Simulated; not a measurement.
A run. Input:

Input:
```yaml
crystal:
  lattice:
    - [4.154864835, 0.0, 0.0]
    - [0.0, 4.154864835, 0.0]
    - [0.0, 0.0, 4.154864835]
  atoms:
    - { symbol: La, position: [0.0, 0.0, 0.0] }
    - { symbol: B, position: [0.8001676186, 0.5, 0.5] }
    - { symbol: B, position: [0.1998323814, 0.5, 0.5] }
    - { symbol: B, position: [0.5, 0.8001676186, 0.5] }
    - { symbol: B, position: [0.5, 0.1998323814, 0.5] }
    - { symbol: B, position: [0.5, 0.5, 0.8001676186] }
    - { symbol: B, position: [0.5, 0.5, 0.1998323814] }
kpoints:
  mp_grid: { grid: [10, 10, 10] }
  band_path:
    path:
      - [[0.0, 0.0, 0.0], [0.0, 0.5, 0.0], [0.5, 0.5, 0.0], [0.0, 0.0, 0.0], [0.5, 0.5, 0.5], [0.0, 0.5, 0.0]]  # Γ-X-M-Γ-R-X
      - [[0.5, 0.5, 0.5], [0.5, 0.5, 0.0]]  # R-M
    npoints: 18
basis: { xc_grid: 2 }
hamiltonian:
  xc: pbe
  pseudopotentials: { kind: paw }
scf:
  n_extra_bands: 14
  convergence: { dr2_threshold: 0.0000000001 }
  occupations: { method: gaussian, width: 0.05 }
checkpoint: { write: metal.run }
output:
  forces: true
  stress: true
  eigenvalues: true
  cutoff_correction: 700 eV
  dos:
    e_range: [-15.0, 12.0]
    de: 0.05
    nscf_kmesh: { grid: [15, 15, 15] }
    projected: { site_lists: { cell: [B, La] } }
```

Output (shortened):

```
La: projections on atomic orbitals take those of the free atom [Kr 4d10] 4f0 5s2 5p6 5d1 6s2, of charge +0.00 (hamiltonian.pseudopotentials.projection_atoms) …
Pseudopotential: La, paw, valence charge 11
Pseudopotential: B, paw, valence charge 3
Functional definition: PBE
Crystal: 7 atoms, lattice volume = 71.725 Å³
Basis set: ecut = 420 eV, 1365 PW (Γ), exchange–correlation on 60×60×60 points (8 copies of the dense FFT grid, shifted against one another)
Bands: 29, of which v1, the nominal top of the filled ones, is band 15 counted from 1 (14 counted from 0)
Symmetry: 48 space group operations
Space group: Pm-3m (ITA 221), of the structure as read, at distance tolerance 4.2e-5 Å
k-points: 56 of 1000
SCF iter   1: F=—  HF=-7189.506347 eV  |F-HF|=—  |Δ(HF+E_count)|=         —  Δρ=3.84e-3  dr2=1.08e-2  ethr=1.77e-3  ⟨swp⟩=5.9  Hψ=7451  notcnv=0  defer=36
preconditioner: auto → Resta (q_TF=auto, 2.346 Å⁻¹)
SCF iter   2: F=—  HF=-7189.503016 eV  |F-HF|=—  |Δ(HF+E_count)|=   3.33e-3  Δρ=1.45e-3  dr2=1.25e-3  ethr=3.72e-5  ⟨swp⟩=2.4  Hψ=3236  notcnv=0  defer=325
SCF iter   3: F=—  HF=-7189.502803 eV  |F-HF|=—  |Δ(HF+E_count)|=   2.13e-4  Δρ=4.41e-4  dr2=1.23e-4  ethr=4.32e-6  ⟨swp⟩=2.0  Hψ=2520  notcnv=0  defer=325
SCF iter   4: F=—  HF=-7189.502812 eV  |F-HF|=—  |Δ(HF+E_count)|=   9.15e-6  Δρ=6.49e-5  dr2=3.07e-6  ethr=4.25e-7  ⟨swp⟩=2.8  Hψ=2048  notcnv=0  defer=325
SCF iter   5: F=—  HF=-7189.502832 eV  |F-HF|=—  |Δ(HF+E_count)|=   1.95e-5  Δρ=1.25e-5  dr2=1.07e-7  ethr=1.06e-8  ⟨swp⟩=1.9  Hψ=1715  notcnv=0  defer=328
SCF iter   6: F=—  HF=-7189.502832 eV  |F-HF|=—  |Δ(HF+E_count)|=   8.27e-8  Δρ=1.56e-6  dr2=1.71e-9  ethr=3.70e-10  ⟨swp⟩=2.5  Hψ=2062  notcnv=0  defer=328
SCF iter   7: F=-7189.502832 eV  HF=-7189.502832 eV  |F-HF|=2.46e-11  |Δ(HF+E_count)|=  8.24e-10  Δρ=3.17e-7  dr2=7.81e-11  ethr=1.00e-12  ⟨swp⟩=9.9  Hψ=7983  notcnv=0
SCF 1 converged in 7 iterations: F = -7189.502832 eV  dr2 = 7.81e-11
NSCF: frozen V_eff on 110 k-points
NSCF: frozen V_eff on 120 k-points
SCF converged after 7 iterations
Free energy (F): -7189.502832 eV
Harris-Foulkes:  -7189.502832 eV  (|F-HF|=2.46e-11)
Internal energy: -7189.501330 eV  (E = F + TS)
E sigma→0 (E₀):  -7189.502081 eV
Entropy (-TS):   -0.001502 eV (-0.215 meV/atom)
Estimated correction to a cutoff of 700 eV: -0.010869 eV
Fermi energy:    12.130501 eV
--- Per-component energies (eV) ---
  E_band       = 48.219691
  E_kinetic    = 492.417345
  E_local      = -387.352106  (includes V_loc(G=0)·N_el)
  E_nonlocal   = 166.008960
  E_hartree    = 119.514317
  E_xc         = -335.127201
  E_vxc        = -380.355048  (∫ρ·V_xc dr)
  E_paw        = -5889.749004  (= ΣΔE_a)
  E_vpaw       = -81.528023  (= ΣTr[D̂ρ^β])
  E_aug_tail   = -0.000017  (compensation charges beyond the density's cutoff)
  E_ewald      = -1355.213625
  E_smearing   = -0.001502  (= −TS)
  E_closure    = 0.000000  (closes the sum)
  Σ components = -7189.502832   (vs F -7189.502832, Δ=0.00e0)
  [band-id]    e_kinetic+e_local+e_nonlocal+2·e_hartree+e_vxc+e_vpaw+e_augmentation_tail = 48.219745   (vs E_band 48.219691, Δ=5.42e-5)
--- Forces (eV/Å), atoms counted from 1 ---
  atom   1  La     0.00000000     0.00000000     0.00000000
  atom   2  B      0.00430594     0.00000000     0.00000000
  atom   3  B     -0.00430594     0.00000000     0.00000000
  atom   4  B      0.00000000     0.00430594     0.00000000
  atom   5  B      0.00000000    -0.00430594     0.00000000
  atom   6  B      0.00000000     0.00000000     0.00430594
  atom   7  B      0.00000000     0.00000000    -0.00430594
  max |Σ_I F_I| component: 1.79e-17 eV/Å
--- Stress (GPa, compression-positive) ---
        0.016539       0.000000       0.000000
        0.000000       0.016539       0.000000
        0.000000       0.000000       0.016539
  P = ⅓ Tr σ = 0.0165 GPa (0.165 kbar)
--- Band table (eV; the first three rows and the last of 56) ---
  k-point 0: bands = ["-20.9226", "-4.6528", "-4.6528", "-4.6528", "-3.4034", "4.2232", "4.5922", "4.5922", "4.5922", "5.1664", "5.1664", "10.2669", "10.2669", "10.2669", "12.3250", "12.3250", "12.3250", "13.6386", "13.6386", "13.8956", "14.0693", "14.0693", …
  k-point 1: bands = ["-20.9203", "-4.7614", "-4.6451", "-4.6451", "-3.2889", "3.6096", "4.5869", "4.5869", "4.6845", "5.2062", "5.8339", "9.9752", "9.9752", "10.2988", "11.8479", "12.6481", "12.6481", "13.6544", "13.8662", "13.9088", "14.0810", "14.0810", …
  k-point 2: bands = ["-20.9142", "-4.9918", "-4.6249", "-4.6249", "-3.0356", "2.8073", "4.5710", "4.5710", "4.8658", "5.3169", "6.8551", "9.4592", "9.4592", "10.3858", "11.0519", "13.1777", "13.1777", "13.6653", "13.9523", "14.0500", "14.1164", "14.1164", …
  k-point 55: bands = ["-20.8520", "-4.9324", "-4.9324", "-4.9324", "-2.5519", "2.1054", "2.1054", "2.1054", "7.4243", "7.4243", "7.4243", "9.7317", "9.7317", "9.7317", "13.5444", "13.8221", "13.8221", "13.8221", "13.8369", "13.8369", "13.8369", "16.4789", …
```

Cost: roughly 24 core-seconds on shared cores.

The cell was relaxed with PBE under the symmetry of its start. Spin–orbit coupling is left out wherever it is not named.

Potentials: the later of the program's two PAW sets.

The program is a plane-wave DFT code.
